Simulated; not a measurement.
Q: NbN in space group P-6m2 (No. 187; Nb on 1f, N on 1c) is relaxed with DFT-PBEsol with PAW potentials. What lattice parameters of the conventional cell result?

A: a = 2.935 Å, c = 2.857 Å.

Q: Is it a metal or does it have a gap at this level?

A: No gap at this level.

The first step of the workflow began from a Materials Project structure, measured or hypothetical; the Crystallography Open Database files this formula in space group No. 187, but the cells were not matched. It is not the phase usual at ambient conditions (space group No. 225). The cell was relaxed with PBEsol under the symmetry of its start; its stability against distortions is not shown here. The run is not spin-polarised. Scalar-relativistic: spin–orbit coupling is off unless named, which matters more the heavier the elements.

Potentials: the later of the program's two PAW sets.
